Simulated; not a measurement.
RbCrF6 in space group R-3 (No. 148; Rb on 3a, Cr on 3b, F on 18f) at seven volumes, r²SCAN (plane waves, PAW), shape and atoms relaxed at each. One row is withheld.

```json
[
 {"V (Å³/atom)": "13.606", "P (GPa)": "2.37", "gap on the k-mesh (eV)": "0.49"},
 {"V (Å³/atom)": "14.055", "P (GPa)": "1.36", "gap on the k-mesh (eV)": "0.51"},
 {"V (Å³/atom)": "14.503", "P (GPa)": "0.57", "gap on the k-mesh (eV)": "0.53"},
 {"V (Å³/atom)": "14.952", "P (GPa)": "-0.01", "gap on the k-mesh (eV)": "0.55"},
 {"V (Å³/atom)": "15.400", "P (GPa)": "?", "gap on the k-mesh (eV)": "?"},
 {"V (Å³/atom)": "15.849", "P (GPa)": "-0.79", "gap on the k-mesh (eV)": "0.58"},
 {"V (Å³/atom)": "16.297", "P (GPa)": "-1.05", "gap on the k-mesh (eV)": "0.59"}
]
```

### Question
Fit the shown pressures and predict the withheld one.

### Answer
P = (3/2)B₀(x^(7/2) − x^(5/2))[1 + (3/4)(B′ − 4)(x − 1)] with x = (V₀/V)^(2/3). Least squares on the six rows gives V₀ = 14.938 Å³/atom, B₀ = 17.4 GPa, B′ = 8.30. At V = 15.400, x = 0.9799 and P = -0.47 GPa. The run itself gave -0.47 GPa.

### Question
Do the same for the gap.

### Answer
A parabola in y = ln(V/V₀) gives E_g = 0.55 + (0.6)y + (-1)y² eV; at y = 0.0305 the fit, with its coefficients unrounded, gives 0.56 eV. The run gave 0.56 eV.

The first step of the workflow began from a Materials Project structure, measured or hypothetical; the Crystallography Open Database copy checked does not list it. Its standing as an ambient phase is unchecked. The r²SCAN relaxation kept the symmetry of its start; its stability against distortions is not shown here. The final state is ferromagnetic, the only order run, not a proven ground state. The cell computed holds one magnetic atom, so no antiferromagnetic order was within reach. Other orbital occupations within this spin state were not tried. No Hubbard U is applied. Spin–orbit coupling is left out wherever it is not named.

Potentials: the later of the program's two PAW sets.
